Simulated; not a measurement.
# Collinear states of GaFe

All numbers below come from an electronic-structure code, DFT r2SCAN, scalar-relativistic, plane waves, PAW.

```yaml
crystal:
  lattice:
    - [2.74813, 0.00000, 0.00000]
    - [-1.37407, 2.37995, 0.00000]
    - [0.00000, 0.00000, 4.03078]
  atoms:
    - { symbol: Ga, position: [0.00000, 0.00000, 0.50000] }
    - { symbol: Fe, position: [0.66667, 0.33333, 0.00000] }
```

- plane-wave cutoff: 500 eV
- Γ-centred k-mesh: 18×18×10
- occupation rule: Gaussian smearing, 0.1 eV
- list of starting moments (μB, in atom order): 0 4
- check for lower electronic states after the SCF: off

All runs keep this geometry, which isn't relaxed for the lowest state (largest force there 0.000 eV/Å, pressure 1.3 GPa) and needn't be a stable compound; relaxing each order would shift the differences by some 60 meV/atom, going by the pressures and a bulk modulus of about 150 GPa. r2SCAN tends to overstate moments in metals, so a weak moment here may be absent in the real material. Site moments are spin moments in atom-centred spheres that scale with the neighbour distance. The states are those that the runs reached from these starts; a lower one can exist. No antiferromagnetic start is among these.

Problem. Starts tried: no spin; ferromagnetic. Which state comes out lowest, and what are the moments?

Solution. The lowest state is ferromagnetic, reached from the start “ferromagnetic”, with site moments (μB) Ga -0.07, Fe +2.72.

```tsv
start	ends	energy above lowest (meV/atom)	site moments (μB)	gap on mesh (eV)	P (GPa)
no spin	non-magnetic	423	none over 0.05	metal	-14.8
ferromagnetic	ferromagnetic	0.00	Ga -0.07, Fe +2.72	metal	1.3
```

Cost: 2 runs of about 2.4 core-minutes in all, on Arm Neoverse V1 (shared hosts).